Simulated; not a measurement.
Co:
```
Co
1.0
    2.45593     0.00000     0.00000
   -1.22797     2.12690     0.00000
    0.00000     0.00000     3.96777
Co
2
Direct
  0.66667   0.33333   0.25000
  0.33333   0.66667   0.75000
```
The run started spin-polarised and ended ferromagnetic.

Relaxed with PBEsol. Special points in fractions of this cell's reciprocal vectors: Γ (0.000, 0.000, 0.000); M (0.500, 0.000, 0.000); K (0.333, 0.333, 0.000); A (0.000, 0.000, 0.500); L (0.500, 0.000, 0.500); H (0.333, 0.333, 0.500).

Q: List the band energies nearest the Fermi level at these points for PBEsol (plane waves, PAW).

A: In eV from the Fermi level; about four levels below and three above (degenerate sets whole), none deeper than 8.9 eV; … stands for higher levels left out; points with the same levels are listed once.

```
k                            below                above
---  -----------------------------  -------------------
Γ ↑  -1.92 -1.92 -0.71 -0.71 -0.23                    …
M ↑        -2.21 -0.57 -0.46 -0.41          1.41 3.50 …
K ↑        -1.92 -0.83 -0.83 -0.70               4.63 …
A ↑        -1.05 -1.05 -1.05 -1.05                    …
L ↑        -1.02 -1.02 -0.47 -0.47          1.58 1.58 …
H ↑        -1.88 -1.88 -0.66 -0.66          5.89 5.89 …
Γ ↓  -0.66 -0.66 -0.21 -0.21 -0.21          1.12 1.12 …
M ↓        -2.00 -1.23 -1.13 -0.68       1.26 1.41 1.44
K ↓        -2.87 -1.50 -1.50 -0.36       0.96 0.96 1.14
A ↓        -1.13 -1.13 -1.13 -1.13  0.75 0.75 0.75 0.75
L ↓        -2.58 -2.58 -0.09 -0.09  0.22 0.22 1.37 1.37
H ↓        -1.88 -1.88 -0.22 -0.22  1.15 1.15 6.58 6.58
```

Space group P6_3/mmc (hcp (Mg type)). The PBEsol relaxation kept the symmetry of its start. Spin order of the final state: ferromagnetic, chosen from 5 collinear starts compared on coarse meshes (ties went to the first, and starts can fall back to one state), not a proven ground state. Textbook magnetic order: ferromagnetic.

Potentials: the earlier of the program's two PAW sets. The files were generated under PBE; for other functionals the program regenerates the frozen cores, and for LDA and PBEsol the local potential too.
